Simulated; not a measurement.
ZnTe (zinc blende, F-43m) under volume change, the unnamed program at the LDA level (PAW), shape and atoms relaxed at each volume.

```tsv
V (Å³/atom)	E − E(relaxed) (meV/atom)	P (GPa)	gap on the k-mesh (eV)
24.506	45.2	6.52	1.76
25.314	18.9	3.97	1.59
26.122	…	…	…
26.930	0.0	0.00	1.27
27.738	4.0	-1.53	1.13
28.546	…	…	…
29.354	32.1	-3.91	0.86
```

**Question.** Fill in the missing entries.

**Answer.** 
- 26.122, E − E(relaxed) (meV/atom): 4.5
- 26.122, P (GPa): 1.82
- 26.122, gap on the k-mesh (eV): 1.43
- 28.546, E − E(relaxed) (meV/atom): 15.0
- 28.546, P (GPa): -2.82
- 28.546, gap on the k-mesh (eV): 0.99

**Question.** What does a third-order Birch–Murnaghan fit give for V₀, B₀ and B′?

**Answer.** V₀ = 26.93 Å³/atom, B₀ = 55.4 GPa, B′ = 4.7.

**Question.** How does the gap respond to pressure near equilibrium?

**Answer.** dE_g/d ln V ≈ -5.0 eV, so dE_g/dP = −(dE_g/d ln V)/B₀ ≈ 90 meV/GPa (for the gap sampled on this mesh).

The LDA relaxation kept the symmetry of its start; of distortions, only those at the zone centre were tested. Spin–orbit coupling is left out wherever it is not named.

Potentials: the later of the program's two PAW sets.
